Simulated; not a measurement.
YC:
```yaml
crystal:
  lattice:
    - [0.00000, 2.51624, 2.51624]
    - [2.51624, 0.00000, 2.51624]
    - [2.51624, 2.51624, 0.00000]
  atoms:
    - { symbol: C, position: [0.00000, 0.00000, 0.00000] }
    - { symbol: Y, position: [0.50000, 0.50000, 0.50000] }
```

Relaxed with PBEsol. Special points in fractions of this cell's reciprocal vectors: Γ (0.000, 0.000, 0.000); X (0.500, 0.000, 0.500); U (0.625, 0.250, 0.625); K (0.375, 0.375, 0.750); L (0.500, 0.500, 0.500); W (0.500, 0.250, 0.750).

### Question
List the band energies nearest the Fermi level at these points for the unnamed program at the PBEsol with spin–orbit coupling level (PAW).

### Answer
In eV from the Fermi level; about four levels below and three above (degenerate sets whole), none deeper than 8.9 eV; points with the same levels are listed once.

```
k                    below                          above
-  -----------------------  -----------------------------
Γ                        –  1.54 1.54 1.59 1.59 1.59 1.59
X  -8.58 -8.58 -0.70 -0.70            0.54 0.54 0.88 0.88
U  -0.76 -0.76 -0.11 -0.11            3.06 3.06 6.90 6.90
L  -1.11 -1.11 -1.10 -1.10            6.56 6.56 6.58 6.58
W  -0.78 -0.78 -0.64 -0.64            4.67 4.67 4.69 4.69
```

Space group Fm-3m (rock salt). The start of the workflow was typed in or built on a structure type; the Crystallography Open Database copy checked does not list it. Whether it is the stable phase at ambient conditions was not checked. The cell was relaxed with PBEsol under the symmetry of its start; of distortions, only those at the zone centre were tested. The run is not spin-polarised.

Potentials: the earlier of the program's two PAW sets. The files were generated under PBE; for other functionals the program regenerates the frozen cores, and for LDA and PBEsol the local potential too.
